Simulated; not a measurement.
# SiGe: Ge on a Si site

Level of theory: DFT PBE, scalar-relativistic, plane waves, PAW. (420 eV cutoff, 2×2×2 k-mesh, shifted by half a step, Gaussian smearing of 0.02 eV, collinear spin in charge +1, -1 alone)

Host crystal, relaxed:

```cif
data_structure
_symmetry_space_group_name_H-M 'P 1'
_symmetry_Int_Tables_number 1
_cell_length_a 3.9430
_cell_length_b 3.9430
_cell_length_c 6.5100
_cell_angle_alpha 90.000
_cell_angle_beta 90.000
_cell_angle_gamma 120.000
_cell_volume 87.65
loop_
_atom_site_label
_atom_site_type_symbol
_atom_site_fract_x
_atom_site_fract_y
_atom_site_fract_z
_atom_site_occupancy
Si1 Si 0.66667 0.33333 0.87464 1
Si2 Si 0.33333 0.66667 0.37464 1
Ge1 Ge 0.66667 0.33333 0.50036 1
Ge2 Ge 0.33333 0.66667 0.00036 1
```

Supercell of 48 atoms, rows in host cell vectors: 2 2 1; -2 0 1; 0 -2 1. Atoms relax at the host's cell, keeping the symmetry that the supercell leaves at the site. The cell is small, so energies carry finite-size errors of tenths of an eV. The host's Kohn–Sham gap is 0.38 eV.

Starting moments were lost in some runs.

Defect: Ge on a Si site, charge 0.

Command:

```bash
dft run input.yaml --threads 4 --pin off --max-ram 10240MiB --backend cpu --events-out ev --progress --plain --runs-dir out
```

The input:

```yaml
crystal:
  lattice:
    - [3.9429690315, 6.8294226952, 6.5099937942]
    - [-7.8859380629, 0.0, 6.5099937942]
    - [3.9429690315, -6.8294226952, 6.5099937942]
  atoms:
    - { symbol: Ge, position: [0.4582128813, 0.6248795479, 0.7915462146] }
    - { symbol: Si, position: [0.7915462146, 0.9582128813, 0.1248795479] }
    - { symbol: Si, position: [0.6248795479, 0.7915462146, 0.4582128813] }
    - { symbol: Si, position: [0.6248795479, 0.2915462146, 0.9582128813] }
    - { symbol: Si, position: [0.4582128813, 0.1248795479, 0.2915462146] }
    - { symbol: Si, position: [0.7915462146, 0.4582128813, 0.6248795479] }
    - { symbol: Si, position: [0.1248795479, 0.7915462146, 0.9582128813] }
    - { symbol: Si, position: [0.9582128813, 0.6248795479, 0.2915462146] }
    - { symbol: Si, position: [0.2915462146, 0.9582128813, 0.6248795479] }
    - { symbol: Si, position: [0.9582128813, 0.1248795479, 0.7915462146] }
    - { symbol: Si, position: [0.2915462146, 0.4582128813, 0.1248795479] }
    - { symbol: Si, position: [0.1248795479, 0.2915462146, 0.4582128813] }
    - { symbol: Si, position: [0.2915462146, 0.6248795479, 0.4582128813] }
    - { symbol: Si, position: [0.6248795479, 0.9582128813, 0.7915462146] }
    - { symbol: Si, position: [0.4582128813, 0.7915462146, 0.1248795479] }
    - { symbol: Si, position: [0.4582128813, 0.2915462146, 0.6248795479] }
    - { symbol: Si, position: [0.2915462146, 0.1248795479, 0.9582128813] }
    - { symbol: Si, position: [0.6248795479, 0.4582128813, 0.2915462146] }
    - { symbol: Si, position: [0.9582128813, 0.7915462146, 0.6248795479] }
    - { symbol: Si, position: [0.7915462146, 0.6248795479, 0.9582128813] }
    - { symbol: Si, position: [0.1248795479, 0.9582128813, 0.2915462146] }
    - { symbol: Si, position: [0.7915462146, 0.1248795479, 0.4582128813] }
    - { symbol: Si, position: [0.1248795479, 0.4582128813, 0.7915462146] }
    - { symbol: Si, position: [0.9582128813, 0.2915462146, 0.1248795479] }
    - { symbol: Ge, position: [0.3334534521, 0.5001201187, 0.6667867854] }
    - { symbol: Ge, position: [0.6667867854, 0.8334534521, 0.0001201187] }
    - { symbol: Ge, position: [0.5001201187, 0.6667867854, 0.3334534521] }
    - { symbol: Ge, position: [0.5001201187, 0.1667867854, 0.8334534521] }
    - { symbol: Ge, position: [0.3334534521, 0.0001201187, 0.1667867854] }
    - { symbol: Ge, position: [0.6667867854, 0.3334534521, 0.5001201187] }
    - { symbol: Ge, position: [0.0001201187, 0.6667867854, 0.8334534521] }
    - { symbol: Ge, position: [0.8334534521, 0.5001201187, 0.1667867854] }
    - { symbol: Ge, position: [0.1667867854, 0.8334534521, 0.5001201187] }
    - { symbol: Ge, position: [0.8334534521, 0.0001201187, 0.6667867854] }
    - { symbol: Ge, position: [0.1667867854, 0.3334534521, 0.0001201187] }
    - { symbol: Ge, position: [0.0001201187, 0.1667867854, 0.3334534521] }
    - { symbol: Ge, position: [0.1667867854, 0.5001201187, 0.3334534521] }
    - { symbol: Ge, position: [0.5001201187, 0.8334534521, 0.6667867854] }
    - { symbol: Ge, position: [0.3334534521, 0.6667867854, 0.0001201187] }
    - { symbol: Ge, position: [0.3334534521, 0.1667867854, 0.5001201187] }
    - { symbol: Ge, position: [0.1667867854, 0.0001201187, 0.8334534521] }
    - { symbol: Ge, position: [0.5001201187, 0.3334534521, 0.1667867854] }
    - { symbol: Ge, position: [0.8334534521, 0.6667867854, 0.5001201187] }
    - { symbol: Ge, position: [0.6667867854, 0.5001201187, 0.8334534521] }
    - { symbol: Ge, position: [0.0001201187, 0.8334534521, 0.1667867854] }
    - { symbol: Ge, position: [0.6667867854, 0.0001201187, 0.3334534521] }
    - { symbol: Ge, position: [0.0001201187, 0.3334534521, 0.6667867854] }
    - { symbol: Ge, position: [0.8334534521, 0.1667867854, 0.0001201187] }
  host:
    lattice:
      - [3.9429690315, 0.0, 0.0]
      - [-1.9714845157, 3.4147113476, 0.0]
      - [0.0, 0.0, 6.5099937942]
    atoms:
      - { symbol: Si, position: [0.6666666667, 0.3333333333, 0.8746386438] }
      - { symbol: Si, position: [0.3333333333, 0.6666666667, 0.3746386438] }
      - { symbol: Ge, position: [0.6666666667, 0.3333333333, 0.5003603562] }
      - { symbol: Ge, position: [0.3333333333, 0.6666666667, 0.0003603562] }
basis:
  ecutwfc: 420
  xc_grid: 2
kpoints:
  mp_grid: { grid: [2, 2, 2], shift: [0.5, 0.5, 0.5] }
hamiltonian:
  xc: pbe
scf:
  occupations: { method: gaussian, width: 0.02 }
output:
  forces: true
  stress: false
  eigenvalues: true
  charged_corrections:
    defect_position: [0.45821288, 0.62487955, 0.79154621]
    epsilon: [[14.1613, 0.0, 0.0], [0.0, 14.1613, 0.0], [0.0, 0.0, 15.2743]]
  write_density: true
  write_potential: true
  elf: true
  volumetric_format: npy
relax:
  adjacent_minimum: "off"
  f_tol: 0.025
  max_steps: 45
```

From the output:

```
Warning: RAYON_NUM_THREADS=4 ignored (pool sized by the plan → 4); use --threads N
Crystal: 48 atoms, lattice volume = 1051.815 Å³
Basis set: ecut = 420 eV, 20565 PW (Γ), exchange–correlation on 144×144×144 points (8 copies of the dense FFT grid, shifted against one another)
Bands: 269, of which v1, the nominal top of the filled ones, is band 221 counted from 1 (220 counted from 0)
Symmetry: 3 space group operations
Space group: R3 (ITA 146), of the structure as read, at distance tolerance 1.0e-4 Å
k-points: 2 of 8 (time reversal used)
relax step   1: F+E_penalty+E_count = -121996.26650076 eV  Δ(F+E_penalty+E_count) = +0.000e0 eV  max|allowed force component| = 4.642e-1 eV/Å  Δτ_max = 0.0000 Å
relax step   2: F+E_penalty+E_count = -121996.30961225 eV  Δ(F+E_penalty+E_count) = -4.311e-2 eV  max|allowed force component| = 3.711e-2 eV/Å  Δτ_max = 0.0451 Å
relax step   3: F+E_penalty+E_count = -121996.31077276 eV  Δ(F+E_penalty+E_count) = -1.161e-3 eV  max|allowed force component| = 5.170e-3 eV/Å  Δτ_max = 0.0069 Å
SCF converged after 5 iterations
Free energy (F): -121996.310773 eV
E sigma→0 (E₀):  -121996.310773 eV
Fermi energy:    7.532635 eV
```

The relaxation gained 0.04 eV in 3 steps. Time: 90 s on 4 threads of Arm Neoverse V2 (shared host), peak memory 2.7 GiB.